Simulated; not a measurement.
A relaxed structure of SiRu. Space group Pm-3m (No. 221), CsCl type. These are PBEsol (plane waves to 420 eV, PAW, scalar-relativistic) values and carry that method's errors.

Space group Pm-3m (No. 221); a = b = c = 2.9100 Å, α = β = γ = 90.00°

```csv
atom,site,symmetry,x,y,z
Si,1a,m-3m,0.0000,0.0000,0.0000
Ru,1b,m-3m,0.5000,0.5000,0.5000
```

* **Volume per atom**: 12.32 Å³
* **Density**: 8.70 g/cm³
* **Band gap**: zero (metallic)
* **Density of states at the Fermi level**: about 0.19 states/eV/atom (0.05 eV Fermi–Dirac broadening, 16×16×16 k-mesh)
* **Shortest distances**: Ru–Si 2.52 Å; Si–Si 2.91 Å; Ru–Ru 2.91 Å
* **k-mesh**: 16×16×16

Band energies at high-symmetry points (eV from the Fermi level; labels of this space group; no spin-orbit coupling), from −5 eV up to 2.2 eV:

```
point                            energies
-----  ----------------------------------
Γ                       -1.02 -1.02 -1.02
X            -4.35 -3.49 -3.49 -0.68 1.07
M      -4.74 -4.40 -4.40 -2.63 -2.63 0.57
R                         -3.29 0.68 0.68
```

No spin polarisation in the result.

The run could not lose the symmetry of its start.

The first start was generated by placing the elements on the sites of a structure type. Materials Project lists a structure of SiRu in the same space group, Pm-3m (No. 221); the sites were not compared with it, nor with measured phases.
